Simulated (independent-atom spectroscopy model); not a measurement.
# X-ray reflectivity of CuO / GaN

Simulated: specular X-ray reflectivity by Parratt recursion with Névot-Croce roughness and Henke factors; no beam divergence or background; θ is the grazing angle of incidence, not 2θ. Photon energy 8047.8 eV; layers from the top.

```tsv
layer	density (g/cm³)	thickness (nm)	roughness of its top (nm)
CuO	6.28	19.8	0.5
GaN	6.15	substrate	0.22
```

```tsv
θ (°)	log₁₀ R
0.1	0.00
0.15	-0.01
0.2	-0.01
0.25	-0.02
0.3	-0.03
0.35	-0.37
0.4	-1.06
0.45	-1.36
0.5	-1.64
0.55	-1.91
0.6	-2.09
0.65	-2.24
0.7	-2.43
0.75	-2.61
0.8	-2.72
0.85	-2.83
0.9	-2.99
0.95	-3.14
1	-3.23
1.05	-3.31
1.1	-3.44
1.15	-3.58
1.2	-3.67
1.25	-3.73
1.3	-3.84
1.35	-3.98
1.4	-4.07
1.45	-4.12
1.5	-4.20
1.55	-4.34
1.6	-4.45
1.65	-4.50
1.7	-4.56
1.75	-4.68
1.8	-4.82
1.85	-4.88
1.9	-4.91
1.95	-5.01
2	-5.16
2.05	-5.26
2.1	-5.28
2.15	-5.34
2.2	-5.49
2.25	-5.63
2.3	-5.67
2.35	-5.68
2.4	-5.80
2.45	-5.99
2.5	-6.07
2.55	-6.05
```

The reflectivity stays below one half from 0.35° on. Away from its ends the grid shows no minima deeper than 0.02 in log₁₀ R, and log₁₀ R is -6.1 at 2.55°.
